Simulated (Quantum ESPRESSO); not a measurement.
Field gradients of KSrCO₃F from the PAW reconstruction of the field gradient on a scalar-relativistic PBE ground state (a modified build of Quantum ESPRESSO, JTH datasets), 22.5 Ha, k-mesh 5×5×5 through Γ:

```xyz
7
Lattice="5.3143 0.0000 0.0000 -2.6571 4.6023 0.0000 0.0000 0.0000 4.7664" Properties=species:S:1:pos:R:3 pbc="T T T"
K      2.6571     1.5341     0.0000
Sr     0.0000     3.0682     2.3832
C      0.0000     0.0000     2.3832
O      2.6571     3.2988     2.3832
O      4.1854     0.6517     2.3832
O      1.1288     0.6517     2.3832
F      0.0000     3.0682     0.0000
```
The cell comes from the Materials Project (a computed structure). It is KSrCO3F in P-6m2; whether this form has been observed was not checked. Stability against distortions was not tested. Forces on the atoms reach 0.32 eV/Å at this level.

Vzz is the sum of three terms, each taken along its main axis: the smooth valence density, the ions (nucleus and frozen core) with the augmentation charges of all other spheres, and the all-electron minus smooth density in the atom's own sphere. The split hangs on the datasets.  Cores are frozen. Against all-electron runs on small test molecules, this scheme's |Vzz| missed by +10 % on K, +9 % on C, −2 to +6 % on O, −6 to +4 % (−29 % in KF) on F. Sr had no test against all-electron runs. Where η passes 0.9 the sign of Vzz means little.

```tsv
site	smooth valence density	ions and other spheres	own sphere	Vzz (a.u.)
K (atom 1)	-0.108	0.095	(withheld)	(withheld)
Sr (atom 2)	0.032	-0.033	(withheld)	(withheld)
C (atom 3)	1.412	-1.216	(withheld)	(withheld)
F (atom 7)	-0.382	0.390	(withheld)	(withheld)
```

**Question.** Fill in the missing entries.

**Answer.** 
- K (atom 1), own sphere: -0.165
- K (atom 1), Vzz (a.u.): -0.178
- Sr (atom 2), own sphere: -0.242
- Sr (atom 2), Vzz (a.u.): -0.243
- C (atom 3), own sphere: 0.177
- C (atom 3), Vzz (a.u.): 0.372
- F (atom 7), own sphere: -0.035
- F (atom 7), Vzz (a.u.): -0.027
